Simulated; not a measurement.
Crystals of one structure type (zinc blende), relaxed and computed with PBEsol (plane waves, PAW).

```csv
crystal,a (Å),gap (eV),ε∞,electron conductivity mass (mₑ),ΔH_f (eV/atom),B₀ by P(V) fit (GPa)
AlN,4.377,3.19,4.65,0.37,-1.44,200
BAs,4.768,1.08,9.87,0.29,-0.04,140
AlAs,…,…,…,…,…,…
GaAs,5.659,0.42,14.2,0.025,-0.32,69.0
```

Q: Some entries are withheld; supply them.

A: 
- AlAs, a (Å): 5.675
- AlAs, gap (eV): 1.34
- AlAs, ε∞: 9.51
- AlAs, electron conductivity mass (mₑ): 0.31
- AlAs, ΔH_f (eV/atom): -0.43
- AlAs, B₀ by P(V) fit (GPa): 72.1

All cells were relaxed under the symmetry of their starts (and spin orders); stability against distortions was not tested throughout. Scalar-relativistic: spin–orbit coupling is off unless named, which matters more the heavier the elements.

Potentials: the earlier of the program's two PAW sets. The files were generated under PBE; for other functionals the program regenerates the frozen cores, and for LDA and PBEsol the local potential too.

Formation energies count from the lowest solids of the elements computed at the same level, not from gases.
